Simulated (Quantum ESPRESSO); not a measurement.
Field gradients of MgH₄(ClO)₂ from the PAW reconstruction of the field gradient on a scalar-relativistic PBE ground state (a modified build of Quantum ESPRESSO, JTH datasets). The input of pw.x:

```
&CONTROL
  calculation = 'scf'
  prefix = 'x'
  pseudo_dir = './pseudo'
  outdir = './out'
  tprnfor = .true.
/
&SYSTEM
  ibrav = 0
  nat = 9
  ntyp = 4
  ecutwfc = 60
  ecutrho = 240
  occupations = 'fixed'
  nbnd = 24
/
&ELECTRONS
  conv_thr = 1e-11
/
ATOMIC_SPECIES
Mg 24.305 Mg.GGA_PBE-JTH.UPF
H 1.008 H.GGA_PBE-JTH.UPF
Cl 35.450 Cl.GGA_PBE-JTH.UPF
O 15.999 O.GGA_PBE-JTH.UPF
CELL_PARAMETERS angstrom
    3.985314300000    -4.325585400000     0.000000000000
    3.985314300000     4.325585400000     0.000000000000
   -0.952049340000     0.000000000000     3.540240000000
ATOMIC_POSITIONS crystal
Mg     0.000000000000     0.000000000000     0.000000000000
H      0.601948597200     0.215796324700     0.851561385900
H      0.398051402800     0.784203675300     0.148438614100
H      0.784203675300     0.398051402800     0.148438614100
H      0.215796324700     0.601948597200     0.851561385900
Cl     0.770481005100     0.770481005100     0.383280109700
Cl     0.229518994900     0.229518994900     0.616719890300
O      0.761326374900     0.238673625100     0.000000000000
O      0.238673625100     0.761326374900     0.000000000000
K_POINTS automatic
4 4 6 0 0 0
```
The cell was made here from a computed Materials Project entry: strained by +2 % along the unique axis and by -1 % across it, atoms relaxed (PBE without dispersion, pw.x of Quantum ESPRESSO, symmetry kept). The parent is MgH4(ClO)2 in C2/m; whether this form has been observed was not checked. Stability against distortions was not tested.

Vzz is the sum of three terms, each taken along its main axis: the smooth valence density, the ions (nucleus and frozen core) with the augmentation charges of all other spheres, and the all-electron minus smooth density in the atom's own sphere. The split hangs on the datasets.  Cores are frozen. Against all-electron runs on small test molecules, this scheme's |Vzz| missed by −3 to +1 % on H, −3 to −9 % on Cl, −2 to +6 % on O. Mg had no test against all-electron runs.

| site | smooth valence density | ions and other spheres | own sphere | Vzz (a.u.) |
|---|---|---|---|---|
| Mg (atom 1) | -0.126 | 0.112 | … | … |
| H (atoms 2, 3, 4, 5) | -1.497 | 1.871 | … | … |
| Cl (atoms 6, 7) | 0.021 | -0.041 | … | … |
| O (atoms 8, 9) | 0.002 | -0.382 | … | … |

Task: Fill in the missing entries.

Result: 
- Mg (atom 1), own sphere: -0.187
- Mg (atom 1), Vzz (a.u.): -0.201
- H (atoms 2, 3, 4, 5), own sphere: -0.004
- H (atoms 2, 3, 4, 5), Vzz (a.u.): 0.369
- Cl (atoms 6, 7), own sphere: -0.296
- Cl (atoms 6, 7), Vzz (a.u.): -0.316
- O (atoms 8, 9), own sphere: -1.218
- O (atoms 8, 9), Vzz (a.u.): -1.598
